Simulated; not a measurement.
A starting guess for V:

```
CELL_PARAMETERS angstrom
     -1.51000     1.51000     1.51000
      1.51000    -1.51000     1.51000
      1.51000     1.51000    -1.51000
ATOMIC_POSITIONS crystal
  V  0.00000 0.00000 0.00000
```
Starting moments (μB, in the order of the atoms V): 2.0.

What pressure does the unnamed program at the r²SCAN+D4 level (PAW) find here?

-7.7 GPa.

Cell and atoms are relaxed under the start's symmetry. What changes?

The volume shrinks by 4.2 % and the energy changes by -14 meV/atom; space group Im-3m. Structure at the end of this first relaxation, on a 15×15×15 k-mesh:
```
CELL_PARAMETERS angstrom
     -1.48844     1.48844     1.48844
      1.48844    -1.48844     1.48844
      1.48844     1.48844    -1.48844
ATOMIC_POSITIONS crystal
  V  0.00000 0.00000 0.00000
```

The cell was relaxed with r²SCAN+D4 under the symmetry of its start. The workflow began spin-polarised and lost its moments. The pairwise dispersion correction was not fitted to metals.

Potentials: the earlier of the program's two PAW sets. The files were generated under PBE; for other functionals the program regenerates the frozen cores, and for LDA and PBEsol the local potential too.
